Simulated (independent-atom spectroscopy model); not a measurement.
# V₃Ir: electron backscattering and penetration

Material: V₃Ir, density 10.452 g/cm³ (from a cell in the Crystallography Open Database). Monte Carlo simulation with 6000 electron tracks, free-atom Dirac elastic cross sections and the Joy-Luo stopping power; no straggling, secondaries or channelling.

Input settings:

```yaml
task: "sem"
elements: ["V", "Ir"]
counts: [3, 1]
density: 10.452   # g/cm^3
beam_energy: [7, 15, 30]   # keV
tilt: 0   # deg
```

Beam tilt 0° from the normal.

```
beam (keV)  backscatter coefficient  mean exit energy / beam energy  depth holding 99 % of tracks (nm)  median deposition depth (nm)  radius holding 90 % of exits (nm)
         7                     0.38                            0.73                                180                            52                                 88
        15                     0.38                            0.72                                600                           170                                310
        30                     0.39                            0.74                               1800                           530                                950
```

Run: 1.8 s of CPU time on 1 thread of Intel(R) Xeon(R) Processor @ 2.60GHz (shared host), peak memory 0.87 GiB.
